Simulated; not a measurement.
Values for one crystal, relaxed and computed with DFT-r²SCAN with PAW potentials; other levels are named.

| Quantity | Result |
|---|---|
| Volume per atom | 29.25 Å³ |
| Band gap | 0.37 eV (indirect) |
| Valence-band maximum | off the standard path, at k = (0.323, 0.469, 0.469) in fractions of the reciprocal vectors |
| Hole effective mass | 0.15, 0.44, 0.64 mₑ (principal values) |
| Smallest direct gap on the standard path | 0.44 eV |
| Conduction-band minimum | off the standard path, at k = (0.324, 0.422, 0.422) in fractions of the reciprocal vectors |
| Electron effective mass | 0.051, 0.062, 0.13 mₑ (principal values) |

**Question.** Pick the material that matches.
A. BAs, zinc blende
B. LaOF, R-3m (La on 6c, O on 6c, F on 6c)
C. SnTe, rock salt
D. Te3As2, R-3m (As on 6c, Te on 3a, Te on 6c)

**Answer.** D, Te3As2, R-3m (As on 6c, Te on 3a, Te on 6c)

The start of the workflow was typed in or built on a structure type; neither database checked (COD, Materials Project) lists it. COD files the formula under space group No. 12. Its standing as an ambient phase is unchecked. Symmetry was held in the r²SCAN relaxation; whether a distortion lowers the energy is not shown. The volume moved by 23 % from the start of the relaxation. Spin–orbit coupling is left out wherever it is not named.

Potentials: the earlier of the program's two PAW sets. The files were generated under PBE; for other functionals the program regenerates the frozen cores, and for LDA and PBEsol the local potential too.
